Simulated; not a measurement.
MnGa4:
```yaml
crystal:
  lattice:
    - [5.56829, 0.00000, 0.00000]
    - [0.00000, 5.56829, 0.00000]
    - [0.00000, 0.00000, 5.56829]
  atoms:
    - { symbol: Mn, position: [0.00000, 0.00000, 0.00000] }
    - { symbol: Ga, position: [0.75000, 0.25000, 0.25000] }
    - { symbol: Ga, position: [0.25000, 0.75000, 0.25000] }
    - { symbol: Ga, position: [0.75000, 0.75000, 0.25000] }
    - { symbol: Ga, position: [0.75000, 0.75000, 0.75000] }
    - { symbol: Mn, position: [0.50000, 0.50000, 0.50000] }
    - { symbol: Ga, position: [0.25000, 0.75000, 0.75000] }
    - { symbol: Ga, position: [0.75000, 0.25000, 0.75000] }
    - { symbol: Ga, position: [0.25000, 0.25000, 0.75000] }
    - { symbol: Ga, position: [0.25000, 0.25000, 0.25000] }
```

Relaxed with r²SCAN. The run started spin-polarised and ended antiferromagnetic, with the corner and body-centre Mn moments antiparallel. Special points in fractions of this cell's reciprocal vectors: Γ (0.000, 0.000, 0.000); X (0.000, 0.500, 0.000); M (0.500, 0.500, 0.000); R (0.500, 0.500, 0.500).

List the band energies nearest the Fermi level at these points for DFT-r²SCAN with PAW potentials.

In eV from the Fermi level; about four levels below and three above (degenerate sets whole), none deeper than 8.9 eV; points with the same levels are listed once.

```
k                            below                     above
---  -----------------------------  ------------------------
Γ ↑  -1.88 -1.88 -1.00 -1.00 -1.00  1.03 1.03 1.71 1.71 1.71
X ↑        -1.80 -1.80 -1.07 -0.66            0.86 0.86 1.18
M ↑  -2.20 -2.20 -2.19 -1.63 -0.64            0.57 0.86 0.86
R ↑  -1.14 -1.14 -1.14 -0.45 -0.45            2.95 2.95 2.95
```

Space group Im-3m. The workflow started from a Materials Project entry (that database holds measured and hypothetical structures alike); the Crystallography Open Database copy checked does not list it. Its standing as an ambient phase is unchecked. The r²SCAN relaxation kept the symmetry of its start, as lowered by the spin order; whether a distortion lowers the energy is not shown. The final state is antiferromagnetic, chosen from 4 collinear starts compared on coarse meshes (ties went to the first, and starts can fall back to one state), not a proven ground state. Other orbital occupations within this spin state were not tried. Point labels and valley counts follow the cell and symmetry of the run, lower than the named group. Scalar-relativistic: spin–orbit coupling is off unless named, which matters more the heavier the elements.

Potentials: the later of the program's two PAW sets.
